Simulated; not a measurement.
MgRh (CsCl type, space group No. 221), a = b = c = 3.122 Å, α = β = γ = 90.00°.

Relaxed with PBE.

Problem. Which orbitals make up the states near the Fermi level in PBE in a plane-wave PAW code?

Solution. Within 0.5 eV of the Fermi level: Rh 4d 81 %, Mg 3s 7 %, Rh 5s 5 %, outside the projected shells 7 %. Projections are on Löwdin-orthogonalised atomic valence shells; empty p or d shells of many metals are not among them.

Problem. Tabulate the density of states.

Solution. States/eV per cell of 2 atoms, in 0.25 eV bins, energy from the Fermi level.

| E (eV) | total | Rh 4d | Rh 5s | Mg 3s |
|---|---|---|---|---|
| -7.00 | 0.00 | 0.00 | 0.00 | 0.00 |
| -6.75 | 0.05 | 0.00 | 0.03 | 0.02 |
| -6.50 | 0.11 | 0.00 | 0.05 | 0.05 |
| -6.25 | 0.14 | 0.00 | 0.07 | 0.07 |
| -6.00 | 0.17 | 0.00 | 0.09 | 0.08 |
| -5.75 | 0.21 | 0.00 | 0.11 | 0.09 |
| -5.50 | 0.24 | 0.01 | 0.12 | 0.11 |
| -5.25 | 0.27 | 0.01 | 0.14 | 0.12 |
| -5.00 | 0.31 | 0.02 | 0.15 | 0.13 |
| -4.75 | 0.36 | 0.03 | 0.17 | 0.15 |
| -4.50 | 0.42 | 0.06 | 0.19 | 0.16 |
| -4.25 | 0.50 | 0.09 | 0.22 | 0.18 |
| -4.00 | 0.65 | 0.17 | 0.27 | 0.20 |
| -3.75 | 1.08 | 0.49 | 0.27 | 0.30 |
| -3.50 | 1.89 | 1.17 | 0.22 | 0.47 |
| -3.25 | 1.43 | 1.04 | 0.07 | 0.29 |
| -3.00 | 0.54 | 0.40 | 0.05 | 0.08 |
| -2.75 | 1.91 | 1.45 | 0.21 | 0.20 |
| -2.50 | 4.36 | 3.69 | 0.31 | 0.25 |
| -2.25 | 4.13 | 3.64 | 0.24 | 0.11 |
| -2.00 | 2.47 | 2.30 | 0.04 | 0.02 |
| -1.75 | 1.47 | 1.35 | 0.02 | 0.01 |
| -1.50 | 2.46 | 2.30 | 0.04 | 0.02 |
| -1.25 | 3.61 | 3.40 | 0.07 | 0.04 |
| -1.00 | 2.99 | 2.81 | 0.07 | 0.05 |
| -0.75 | 5.32 | 4.93 | 0.18 | 0.11 |
| -0.50 | 3.50 | 3.15 | 0.12 | 0.12 |
| -0.25 | 2.84 | 2.48 | 0.10 | 0.15 |
| 0.00 | 1.11 | 0.77 | 0.09 | 0.13 |
| 0.25 | 0.88 | 0.56 | 0.08 | 0.12 |
| 0.50 | 0.76 | 0.47 | 0.07 | 0.10 |
| 0.75 | 0.41 | 0.16 | 0.06 | 0.08 |
| 1.00 | 0.29 | 0.08 | 0.06 | 0.06 |
| 1.25 | 0.28 | 0.08 | 0.05 | 0.05 |
| 1.50 | 0.34 | 0.10 | 0.07 | 0.03 |
| 1.75 | 1.09 | 0.50 | 0.35 | 0.05 |
| 2.00 | 0.88 | 0.33 | 0.27 | 0.07 |
| 2.25 | 0.76 | 0.23 | 0.21 | 0.08 |
| 2.50 | 0.68 | 0.17 | 0.17 | 0.08 |
| 2.75 | 0.62 | 0.14 | 0.14 | 0.09 |
| 3.00 | 0.58 | 0.11 | 0.11 | 0.08 |
| 3.25 | 0.55 | 0.09 | 0.10 | 0.08 |
| 3.50 | 0.51 | 0.07 | 0.08 | 0.07 |
| 3.75 | 0.47 | 0.06 | 0.07 | 0.06 |
| 4.00 | 0.43 | 0.05 | 0.06 | 0.05 |
| 4.25 | 0.39 | 0.04 | 0.05 | 0.05 |
| 4.50 | 0.35 | 0.03 | 0.06 | 0.04 |
| 4.75 | 0.43 | 0.04 | 0.13 | 0.03 |

Space group Pm-3m (CsCl type). The workflow started from an entry of the Crystallography Open Database (COD). Its standing as an ambient phase is unchecked. The PBE relaxation kept the symmetry of its start; whether a distortion lowers the energy is not shown. The run is not spin-polarised. Scalar-relativistic: spin–orbit coupling is off unless named, which matters more the heavier the elements.

Potentials: the later of the program's two PAW sets.
